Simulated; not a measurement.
With DFT-r²SCAN with PAW potentials, MoW in the CsCl type structure (Pm-3m) relaxes to a = 3.161 Å. Its formation energy from the elements is -1.3 kJ/mol-atom, with no fitted shifts.

Electronic character: metallic (no gap). Gap from r²SCAN with spin–orbit coupling: none (metallic).

The bulk modulus is 295 GPa. The relaxed-ion elastic constants in GPa are C11 = 526, C12 = 180, C44 = 128. The elastic constants imply a Debye temperature near 415 K. Bader charges are Mo +0.06, W -0.06 e.

The start of the workflow was typed in or built on a structure type; neither database checked (COD, Materials Project) lists it. Its standing as an ambient phase is unchecked. Symmetry was held in the r²SCAN relaxation; its stability against distortions is not shown here. The run is not spin-polarised. As this level gives no gap, shear constants depend on the k-mesh and smearing (Fermi–Dirac, 0.1 eV here). The references are the lowest solids computed at this level, not always the standard phases. Scalar-relativistic: spin–orbit coupling is off unless named, which matters more the heavier the elements.

Potentials: the earlier of the program's two PAW sets. The files were generated under PBE; for other functionals the program regenerates the frozen cores, and for LDA and PBEsol the local potential too.
